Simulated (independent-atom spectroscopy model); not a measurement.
Calculated: specular X-ray reflectivity by Parratt recursion with Névot-Croce roughness and Henke factors; no beam divergence or background; θ is the grazing angle of incidence, not 2θ. Photon energy 17479.3 eV (λ = 0.7093 Å).

Q: A film of CaF₂ lies on SiO₂ (density 2.2 g/cm³, roughness 0.76 nm). What thickness, density and surface roughness give this curve?

```
θ (°)  log₁₀ R
 0.09    -0.01
 0.13    -0.76
 0.17    -1.70
 0.21    -2.48
 0.25    -2.53
 0.29    -2.79
 0.33    -3.35
 0.37    -3.74
 0.41    -3.71
 0.45    -3.89
 0.49    -4.37
 0.53    -4.76
 0.57    -4.71
 0.61    -4.84
 0.65    -5.27
 0.69    -5.73
 0.73    -5.70
 0.77    -5.79
 0.81    -6.17
 0.85    -6.70
 0.89    -6.75
 0.93    -6.79
 0.97    -7.14
 1.01    -7.71
 1.05    -7.87
 1.09    -7.88
 1.13    -8.18
 1.17    -8.77
```

A: The curve was made with thickness 12 nm, density 2.91 g/cm³ and roughness 0.77 nm. In a fit the fringe spacing fixes the thickness, the fringe contrast, and the critical angle where the film's is the higher one, the density, and the decay at high angle the roughness. Three successive clear minima on this grid, from 0.37° to 0.69°, give λ/(2Δsin θ) ≈ 13 nm without a refraction correction.
